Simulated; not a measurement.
**WC-type YbC**

Computed with an electronic-structure code (plane waves, PAW, 420 eV cutoff): PBE, scalar-relativistic, collinear spin, Γ-centred 12×12×10 mesh, 0.05 eV Gaussian smearing. The datasets are the program's generated set soft_2.

```xyz
2
Lattice="3.4302 0.0000 0.0000 -1.7151 2.9706 0.0000 0.0000 0.0000 3.0985" Properties=species:S:1:pos:R:3 pbc="T T T"
Yb    0.0000    0.0000    0.0000
C     1.7151    0.9902    1.5492
```

The cell came from substitution into a structure type; no database entry of this phase was matched, which doesn't show that none exists.

The geometry is fixed. Moments are started on Yb in several ways. q is the propagation vector of an order in a doubled cell, in units of this cell's reciprocal vectors; doubled cells take an equivalent mesh or are counted from a ferromagnetic run in the same cell, unless said otherwise. Energies count from the first row, the state in which the cell was relaxed.

The starts:
- ferromagnetic
- no spin polarisation
- antiparallel, q = (0, 0, 1/2)
- antiparallel, q = (0, 1/2, 0)
- small parallel moments

(1) Which start ends lowest, and how far above it lies the solution without spin polarisation?

Answer:

(1) Lowest, alike within 0.5 meV/atom: antiparallel, q = (0, 0, 1/2) (which ended parallel); small parallel moments, though «no spin polarisation» and «ferromagnetic» and «antiparallel, q = (0, 1/2, 0)» lie within 0.6 meV/atom, too near to part. Without spin polarisation the energy is 0.6 meV/atom higher.

```
                        start  largest typed moment (μB)  ΔE (meV/atom)  gap on the mesh (eV)  P (GPa)  final spin moments (μB)
                ferromagnetic                      1.00*            0.0                 metal      0.0                     none
         no spin polarisation                       0.00            0.0                 metal      0.0                     none
antiparallel, q = (0, 0, 1/2)                      1.00*           -0.6                 metal      0.0                  C -0.12
antiparallel, q = (0, 1/2, 0)                      1.00*            0.0                 metal      0.0                     none
       small parallel moments                       0.50           -0.6                 metal      0.0                   C 0.12
```

A star marks runs that didn't start from the typed moments alone: the program put its own moment for the open shell in their place.

1 further start is left out (unconverged or without a whole record).

The moments vanished in: ferromagnetic; antiparallel, q = (0, 1/2, 0).

These starts lost their opposed signs and ended with parallel moments: antiparallel, q = (0, 0, 1/2).

Only orders that fit these small cells were tried, so the real crystal's order may be another.

Without a U the 4f levels of Yb lie too near the Fermi level, so their share of the states there, and what hangs on it, is overstated. Scalar-relativistic only: spin–orbit splittings of the heavy atoms' levels are missing. The program flagged that the electronic state may be a saddle point and not a minimum.

The open shells may stand above their lowest state.

Time and hardware: 6 of the runs behind this (inputs of 2 to 4 atoms) needed 3.3 s to 2 min of wall time each (median 62 s), on 2 threads of Arm Neoverse V2. Among them: PBE single point (4 runs, 2 to 4 atoms), 3.3 s to 2 min each; PBE cell relaxation (2 atoms), 89 s. Launch command: `dft run input.yaml --threads 2 --pin off --max-ram 2662MiB --backend cpu --events-out ev --progress --plain --runs-dir out`. Each time covers all that its run computed. The hosts were shared with other jobs. The program was a development build.
